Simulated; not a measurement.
ZnF2:
```
CELL_PARAMETERS angstrom
      4.71711     0.00000     0.00000
      0.00000     4.71711     0.00000
      0.00000     0.00000     3.12869
ATOMIC_POSITIONS crystal
  Zn 0.50000 0.50000 0.50000
  Zn 0.00000 0.00000 0.00000
  F  0.69616 0.69616 0.00000
  F  0.30384 0.30384 0.00000
  F  0.80384 0.19616 0.50000
  F  0.19616 0.80384 0.50000
```

Relaxed with PBEsol. Special points in fractions of this cell's reciprocal vectors: Γ (0.000, 0.000, 0.000); X (0.000, 0.500, 0.000); M (0.500, 0.500, 0.000); Z (0.000, 0.000, 0.500); R (0.000, 0.500, 0.500); A (0.500, 0.500, 0.500).

**Question.** List the band energies nearest the valence-band maximum at these points for PBEsol (plane waves, PAW).

**Answer.** In eV from the valence-band maximum; about four levels below and three above (degenerate sets whole), none deeper than 8.9 eV; points with the same levels are listed once.

```tsv
k	below	above
Γ	-1.11 -0.30 -0.30 0.00	3.45 9.31 9.55 9.55
X	-0.63 -0.63 -0.38 -0.38	6.06 6.06 10.48 10.48
M	-1.21 -1.21 -0.32 -0.32	6.99 6.99 9.11 9.11
Z	-1.31 -1.31 -1.21 -1.21	8.24 8.24 11.82 11.82
R	-1.29 -1.29 -0.04 -0.04	8.76 8.76 10.25 10.25
A	-1.20 -1.20 -0.81 -0.81	8.06 8.06 11.38 11.38
```

Space group P4_2/mnm (rutile). The cell was relaxed with PBEsol under the symmetry of its start.

Potentials: the later of the program's two PAW sets.
